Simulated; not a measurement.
An unnamed-code run. Input:

Unnamed-code input:
```yaml
crystal:
  lattice:
    - [3.2100001965, 0.0, 0.0]
    - [-1.6050000983, 2.7799417163, 0.0]
    - [0.0, 0.0, 5.21304]
  atoms:
    - { symbol: Mg, position: [0.3333333333, 0.6666666667, 0.75] }
    - { symbol: Mg, position: [0.6666666667, 0.3333333333, 0.25] }
kpoints:
  mp_grid: { grid: [12, 12, 7] }
basis: { xc_grid: 2 }
hamiltonian:
  xc: pbe
  pseudopotentials: { paw: { folder: ./paw }, kind: paw }
scf:
  occupations: { method: gaussian, width: 0.1 }
relax:
  f_tol: 0.02
  max_steps: 150
  cell: {}
output: { eigenvalues: true }
```

Output (shortened):

```
Relaxation: its limit of steps is 150 (relax.max_steps)
Pseudopotentials: kind: paw
Pseudopotential: Mg, paw, valence charge 10
Functional definition: PBE
Crystal: 2 atoms, lattice volume = 46.519 Å³
Basis set: ecut = 420 eV, 941 PW (Γ), exchange–correlation on 48×48×72 points (8 copies of the dense FFT grid, shifted against one another)
Bands: 14, of which v1, the nominal top of the filled ones, is band 10 counted from 1 (9 counted from 0)
Symmetry: 24 space group operations
Space group: P63/mmc (ITA 194), of the structure as read, at distance tolerance 3.6e-5 Å
k-points: 76 of 1008
Initial density: superposition of atomic densities (chi_scale 0.1, normalization cell)
Initial wavefunctions: pseudopotential atomic-orbital guess
Eigensolver: davidson
Functional: x = pbe(κ = 0.804, μ = 0.2195149727645171), c = pbe(β = 0.06672455060314922)
SCF iter   1: F=—  HF=-3847.616179 eV  |F-HF|=—  |Δ(HF+E_count)|=         —  Δρ=1.32e-2  dr2=1.10e-1  ethr=3.10e-3  ⟨swp⟩=5.1  Hψ=5517  notcnv=0
all-band conjugate gradients solve this SCF's bands
preconditioner: auto → none
SCF iter   2: F=—  HF=-3847.616035 eV  |F-HF|=—  |Δ(HF+E_count)|=   1.45e-4  Δρ=9.55e-3  dr2=5.84e-2  ethr=5.52e-4  ⟨swp⟩=1.4  Hψ=1726  notcnv=0
SCF iter   3: F=—  HF=-3847.605400 eV  |F-HF|=—  |Δ(HF+E_count)|=   1.06e-2  Δρ=1.76e-3  dr2=1.43e-3  ethr=2.92e-4  ⟨swp⟩=2.0  Hψ=1351  notcnv=0
SCF iter   4: F=—  HF=-3847.605327 eV  |F-HF|=—  |Δ(HF+E_count)|=   7.30e-5  Δρ=1.24e-4  dr2=5.62e-6  ethr=7.14e-6  ⟨swp⟩=2.0  Hψ=1820  notcnv=0
SCF iter   5: F=—  HF=-3847.605359 eV  |F-HF|=—  |Δ(HF+E_count)|=   3.26e-5  Δρ=1.62e-5  dr2=3.30e-8  ethr=5.00e-10  ⟨swp⟩=4.3  Hψ=5444  notcnv=0
SCF iter   6: F=-3847.605359 eV  HF=-3847.605359 eV  |F-HF|=2.03e-9  |Δ(HF+E_count)|=   2.53e-8  Δρ=2.35e-6  dr2=8.88e-10  ethr=1.65e-10  ⟨swp⟩=4.2  Hψ=3644  notcnv=0
SCF 1 converged in 6 iterations: F = -3847.605359 eV  dr2 = 8.88e-10
relax step   1: F+E_penalty+E_count = -3847.60535931 eV  Δ(F+E_penalty+E_count) = +0.000e0 eV  max|allowed force component| = 4.626e-17 eV/Å  Δτ_max = 0.0000 Å  P = -0.520 GPa  Ω = 46.519 Å³  (6 SCF iters, dr2 threshold 1.00e-7 eV, accepted)
density extrapolation: transplant  |δρ|_rms = 1.292e-2 e/Å³  SAD shift = 1.979e-2 e/Å³
Crystal: 2 atoms, lattice volume = 45.973 Å³
Basis set: ecut = 420 eV, 905 PW (Γ), exchange–correlation on 48×48×72 points (8 copies of the dense FFT grid, shifted against one another)
Initial density: handed on by an earlier stage of this run
Initial wavefunctions: those handed on with the density
iter 1 solved again at ethr=7.94e-8 eV; its pass at ethr=3.10e-3 eV (dr2=1.59e-5 eV) is discarded
SCF iter   1: F=—  HF=-3847.607742 eV  |F-HF|=—  |Δ(HF+E_count)|=         —  Δρ=1.66e-4  dr2=1.47e-5  ethr=7.94e-8  ⟨swp⟩=3.0  Hψ=8312  notcnv=0
preconditioner: auto → none
SCF iter   2: F=—  HF=-3847.607746 eV  |F-HF|=—  |Δ(HF+E_count)|=   3.42e-6  Δρ=7.94e-5  dr2=3.16e-6  ethr=7.33e-8  ⟨swp⟩=1.0  Hψ=1064  notcnv=0
SCF iter   3: F=-3847.607742 eV  HF=-3847.607742 eV  |F-HF|=3.48e-9  |Δ(HF+E_count)|=   3.42e-6  Δρ=3.10e-6  dr2=3.33e-9  ethr=1.00e-9  ⟨swp⟩=4.8  Hψ=5151  notcnv=0
SCF 2 converged in 3 iterations: F = -3847.607742 eV  dr2 = 3.33e-9
relax step   2: F+E_penalty+E_count = -3847.60774209 eV  Δ(F+E_penalty+E_count) = -2.383e-3 eV  max|allowed force component| = 1.619e-17 eV/Å  Δτ_max = 0.0000 Å  P = -0.108 GPa  Ω = 45.973 Å³  energy of the carried Pulay correction = +2.440e-5 eV  (3 SCF iters, dr2 threshold 2.00e-7 eV, accepted)
density extrapolation: transplant  |δρ|_rms = 1.299e-2 e/Å³  SAD shift = 1.126e-2 e/Å³
Crystal: 2 atoms, lattice volume = 45.810 Å³
iter 1 solved again at ethr=3.50e-8 eV; its pass at ethr=3.10e-3 eV (dr2=6.99e-6 eV) is discarded
SCF iter   1: F=—  HF=-3847.608079 eV  |F-HF|=—  |Δ(HF+E_count)|=         —  Δρ=9.25e-5  dr2=4.25e-6  ethr=3.50e-8  ⟨swp⟩=3.0  Hψ=8241  notcnv=0
preconditioner: auto → none
SCF iter   2: F=—  HF=-3847.608080 eV  |F-HF|=—  |Δ(HF+E_count)|=   1.32e-6  Δρ=4.38e-5  dr2=8.61e-7  ethr=2.13e-8  ⟨swp⟩=1.0  Hψ=1064  notcnv=0
SCF iter   3: F=-3847.608080 eV  HF=-3847.608080 eV  |F-HF|=2.68e-10  |Δ(HF+E_count)|=   4.83e-7  Δρ=2.33e-6  dr2=1.59e-9  ethr=1.00e-9  ⟨swp⟩=6.5  Hψ=5651  notcnv=0
SCF 3 converged in 3 iterations: F = -3847.608080 eV  dr2 = 1.59e-9
relax step   3: F+E_penalty+E_count = -3847.60807992 eV  Δ(F+E_penalty+E_count) = -3.378e-4 eV  max|allowed force component| = 3.932e-17 eV/Å  Δτ_max = 0.0000 Å  P = +0.029 GPa  Ω = 45.810 Å³  energy of the carried Pulay correction = +3.207e-5 eV  (3 SCF iters, dr2 threshold 2.00e-7 eV, accepted)
density extrapolation: transplant  |δρ|_rms = 1.302e-2 e/Å³  SAD shift = 1.888e-3 e/Å³
Crystal: 2 atoms, lattice volume = 45.845 Å³
iter 1 solved again at ethr=9.50e-10 eV; its pass at ethr=3.10e-3 eV (dr2=1.90e-7 eV) is discarded
SCF iter   1: F=—  HF=-3847.608087 eV  |F-HF|=—  |Δ(HF+E_count)|=         —  Δρ=1.61e-5  dr2=1.50e-7  ethr=9.50e-10  ⟨swp⟩=3.0  Hψ=8233  notcnv=0
preconditioner: auto → none
SCF iter   2: F=—  HF=-3847.608091 eV  |F-HF|=—  |Δ(HF+E_count)|=   4.88e-6  Δρ=7.23e-6  dr2=2.71e-8  ethr=7.50e-10  ⟨swp⟩=2.0  Hψ=1229  notcnv=0
SCF iter   3: F=-3847.608091 eV  HF=-3847.608091 eV  |F-HF|=9.87e-11  |Δ(HF+E_count)|=   1.77e-8  Δρ=5.00e-7  dr2=4.92e-11  ethr=8.33e-11  ⟨swp⟩=4.3  Hψ=3374  notcnv=0
SCF 4 converged in 3 iterations: F = -3847.608091 eV  dr2 = 4.92e-11
relax step   4: F+E_penalty+E_count = -3847.60809138 eV  Δ(F+E_penalty+E_count) = -1.146e-5 eV  max|allowed force component| = 7.170e-17 eV/Å  Δτ_max = 0.0000 Å  P =  0.000 GPa  Ω = 45.845 Å³  energy of the carried Pulay correction = +3.044e-5 eV  (3 SCF iters, dr2 threshold 1.67e-8 eV, accepted)
Crystal: 2 atoms, lattice volume = 45.845 Å³
Initial wavefunctions: pseudopotential atomic-orbital guess (no wavefunctions were taken with the density)
iter 1 solved again at ethr=4.36e-8 eV; its pass at ethr=3.10e-3 eV (dr2=8.73e-6 eV) is discarded
SCF iter   1: F=—  HF=-3847.608054 eV  |F-HF|=—  |Δ(HF+E_count)|=         —  Δρ=7.26e-6  dr2=3.71e-9  ethr=4.36e-8  ⟨swp⟩=3.8  Hψ=8763  notcnv=0
preconditioner: auto → none
SCF iter   2: F=—  HF=-3847.608059 eV  |F-HF|=—  |Δ(HF+E_count)|=   5.08e-6  Δρ=3.84e-6  dr2=9.90e-10  ethr=1.86e-11  ⟨swp⟩=2.6  Hψ=1992  notcnv=0
SCF iter   3: F=—  HF=-3847.608059 eV  |F-HF|=—  |Δ(HF+E_count)|=   3.61e-9  Δρ=4.39e-7  dr2=2.05e-11  ethr=4.95e-12  ⟨swp⟩=2.0  Hψ=1825  notcnv=0
SCF iter   4: F=-3847.608059 eV  HF=-3847.608059 eV  |F-HF|=1.09e-11  |Δ(HF+E_count)|=  6.87e-11  Δρ=1.51e-7  dr2=1.66e-12  ethr=1.00e-12  ⟨swp⟩=5.6  Hψ=4923  notcnv=0
SCF 5 converged in 4 iterations: F = -3847.608059 eV  dr2 = 1.66e-12
relax step   5: F+E_penalty+E_count = -3847.60805909 eV  Δ(F+E_penalty+E_count) = +3.229e-5 eV  max|allowed force component| = 7.170e-17 eV/Å  Δτ_max = 0.0000 Å  P = +0.000 GPa  Ω = 45.845 Å³  stress off target by 8.20e-4 GPa  SCF on the basis re-selected at this cell (its energy is not comparable with the rows above)  (4 SCF iters)
basis re-selected at this cell: Δ(F+E_penalty+E_count) = +3.229e-5 eV, ΔP = +0.001 GPa vs the last step
the relaxation is at rest under the 24 symmetry operations that the run kept from its start: a minimum is not shown …
SCF converged after 4 iterations
Stability not checked (too_few_readings)
Free energy (F): -3847.608059 eV
Harris-Foulkes:  -3847.608059 eV  (|F-HF|=1.09e-11)
Internal energy: -3847.604745 eV  (E = F + TS)
E sigma→0 (E₀):  -3847.606402 eV
Entropy (-TS):   -0.003314 eV (-1.657 meV/atom)
Fermi energy:    5.550861 eV
--- Per-component energies (eV) ---
  E_band       = -715.490962
  E_kinetic    = 138.283253
  E_local      = -3427.162898  (includes V_loc(G=0)·N_el)
  E_nonlocal   = 390.918008
  E_hartree    = 1168.792653
  E_xc         = -51.857311
  E_vxc        = -66.888058  (∫ρ·V_xc dr)
  E_paw        = -602.650372  (= ΣΔE_a)
  E_vpaw       = -88.226275  (= ΣTr[D̂ρ^β])
  E_aug_tail   = -0.000289  (compensation charges beyond the density's cutoff)
  E_ewald      = -1463.927789
  E_smearing   = -0.003314  (= −TS)
  E_closure    =  0.000000  (closes the sum)
  Σ components = -3847.608059   (vs F -3847.608059, Δ=0.00e0)
  [band-id]    e_kinetic+e_local+e_nonlocal+2·e_hartree+e_vxc+e_vpaw+e_augmentation_tail = -715.490954   (vs E_band -715.490962, Δ=8.32e-6)
--- Forces (eV/Å), atoms counted from 1 ---
  atom   1  Mg     0.00000000     0.00000000     0.00000000
  atom   2  Mg     0.00000000     0.00000000     0.00000000
  max |Σ_I F_I| component: 4.63e-18 eV/Å
--- Stress (GPa, compression-positive) ---
        0.000146       0.000000       0.000000
        0.000000       0.000146       0.000000
        0.000000       0.000000       0.000820
  P = ⅓ Tr σ = 0.0004 GPa (0.004 kbar)
  The stress holds the Pulay correction. Without it, at fixed plane waves, as pw.x and ABINIT print it: P = -0.0065 GPa
  The stress includes an estimate of the error left by incomplete SCF convergence (largest component  0.0000 GPa; it does not cover the PAW one-centre terms).
--- Band table (eV; the first three rows and the last of 76) ---
  k-point 0: bands = ["-70.3755", "-70.3723", "-37.1478", "-37.1178", "-37.1178", "-37.1136", "-37.1124", "-37.1124", "-1.3167", "4.0277", "4.5364", "16.3855", "16.3855", "16.4720"]
  k-point 1: bands = ["-70.3754", "-70.3724", "-37.1461", "-37.1175", "-37.1175", "-37.1153", "-37.1126", "-37.1126", "-1.1992", "2.8069", "5.9587", "16.4781", "16.4781", "16.5515"]
  k-point 2: bands = ["-70.3749", "-70.3729", "-37.1414", "-37.1200", "-37.1168", "-37.1168", "-37.1134", "-37.1134", "-0.8478", "1.5710", "7.7988", "14.3589", "16.7415", "16.7415"]
  k-point 75: bands = ["-70.3720", "-70.3720", "-37.1390", "-37.1390", "-37.1319", "-37.1296", "-37.1194", "-37.1194", "5.7030", "5.7030", "5.9270", "6.6840", "7.2435", "7.2435"]
  band table: 14 of 14 bands, residual norms ≤ 1.0e-3 eV
--- Relaxed structure (4 steps of the walk, 4 accepted, 1 SCFs on fresh bases) ---
  F+E_penalty+E_count = -3847.60805909 eV   max|allowed force component| = 7.170e-17 eV/Å   (the final SCF, on the basis selected at the relaxed cell)
to start a new deck from the relaxed geometry:
  cell:  # Å, volume = 45.8448 Å³
    - [3.2125472997679037, 2.8890427809297156e-11, 0.0]
    - [-1.6062736499089716, 2.7821475724436615, 0.0]
    - [0.0, 0.0, 5.129328306441127]
  atoms:
    - { symbol: Mg, position: [0.33333333333333337, 0.6666666666666667, 0.7500000000000002] }
    - { symbol: Mg, position: [0.6666666666666667, 0.33333333333333337, 0.25] }
```

Cost: around 10 core-seconds (rough) on shared cores.

Space group P6_3/mmc (hcp (Mg type)). Symmetry was held in the PBE relaxation. Only one k-mesh (12×12×7) and one smearing width (0.1 eV) were run. The c/a ratio of Mg is soft and sensitive to both, and converged PBE calculations keep it closer to the ideal hcp value, so the shortening of c here should not be read as a result of PBE.

Potentials: the earlier of the program's two PAW sets.

The unnamed code is a plane-wave DFT program.
